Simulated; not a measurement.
VO₂:
```
VO2
1.0
    4.53997     0.00000     0.00000
    0.00000     4.53997     0.00000
    0.00000     0.00000     2.82981
V O
2 4
Direct
  0.00000   0.00000   0.00000
  0.50000   0.50000   0.50000
  0.30020   0.30020   0.00000
  0.80020   0.19980   0.50000
  0.19980   0.80020   0.50000
  0.69980   0.69980   0.00000
```
The run is spin-polarised; directions of the spins, atom by atom: ↑ ↑ 0 0 0 0.

Relaxed with r²SCAN.

### Question
Give the Bader charges and basin volumes of the independent atoms, the unnamed program at the r²SCAN level (PAW).

### Answer


```
atom  Bader charge (e)  Bader volume (Å³)
----  ----------------  -----------------
V1               +2.20                6.7
O3               -1.10               11.2
```

Space group P4_2/mnm (rutile). This is a known high-temperature phase of the composition, computed here at zero pressure and temperature. Symmetry was held in the r²SCAN relaxation; whether a distortion lowers the energy is not shown. Magnetic state: ferromagnetic, chosen from 5 collinear starts compared on coarse meshes (ties went to the first, and starts can fall back to one state), not a proven ground state. Other orbital occupations within this spin state were not tried. No Hubbard U is applied.

Potentials: the later of the program's two PAW sets.
